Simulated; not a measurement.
**Field gradients of LiB6C from run to run**

Cell of run 1: a computed structure from the Materials Project (it need not be an observed phase), atoms as given.

```cif
data_LiB6C
_symmetry_space_group_name_H-M 'Amm2'
_symmetry_Int_Tables_number 38
_cell_length_a 4.6922
_cell_length_b 8.9778
_cell_length_c 5.6380
_cell_angle_alpha 90.000
_cell_angle_beta 90.000
_cell_angle_gamma 90.000
loop_
_atom_site_label
_atom_site_type_symbol
_atom_site_symmetry_multiplicity
_atom_site_Wyckoff_symbol
_atom_site_fract_x
_atom_site_fract_y
_atom_site_fract_z
Li Li 4 e 0.5000 0.2065 0.3199
B3 B 4 c 0.8170 0.0000 0.2578
B4 B 8 f 0.6936 0.4021 0.4999
B6 B 4 c 0.1834 0.0000 0.7435
B7 B 4 d 0.0000 0.6695 0.6632
B9 B 4 d 0.0000 0.6691 0.3386
C C 4 c 0.6462 0.0000 0.5019
```

One atom of each set is listed; the run and its k-mesh use a cell of 16 atoms with edges of 4.69, 5.30, 5.30 Å.

All runs are DFT with the program (plane waves and PAW, scalar-relativistic unless spin–orbit coupling is named, Γ-centred meshes, Fermi–Dirac smearing where given) in this cell.

Run 1: PBE, atoms as given; 420 eV, 7×7×7 k-points, smearing 0.05 eV.
Run 2: r2SCAN, atoms as given; 500 eV, 7×7×7 k-points, smearing 0.05 eV.
Run 3: PBE, atoms as given; 350 eV, 7×7×7 k-points, smearing 0.05 eV; this cutoff lies below the one recommended for these PAW files.

Question: What does each run give, and what moves the gradients most?

Answer: 

```
run   B7 V_zz (η)   B9 V_zz (η)   C V_zz (η)
  1  -1.28 (0.03)  -1.18 (0.02)  4.20 (0.08)
  2  -1.31 (0.03)  -1.20 (0.01)  4.33 (0.10)
  3  -1.27 (0.04)  -1.17 (0.01)  4.15 (0.08)
```

V_zz in 10²¹ V/m²; 3 of the 7 sets of like atoms are followed. Against run 1, the gradient tensors on these sites move by at most 0.13 in run 2 (C), 0.05 in run 3 (C). Taken one at a time, the functional (r2SCAN with its higher cutoff) moves the tensors on these sites by up to 0.13 (largest principal value of the change, on C), the cutoff by 0.05 (C).

Cost: 3 timed runs behind this (inputs of 16 atoms) needed 33 to 88 s of wall time each, on one thread of Arm Neoverse V2. Launch command: `dft run input.yaml --threads 1 --pin off --max-ram 2560MiB --backend cpu --events-out ev --progress --plain --runs-dir out`. The hosts were shared, and the program was a development build.
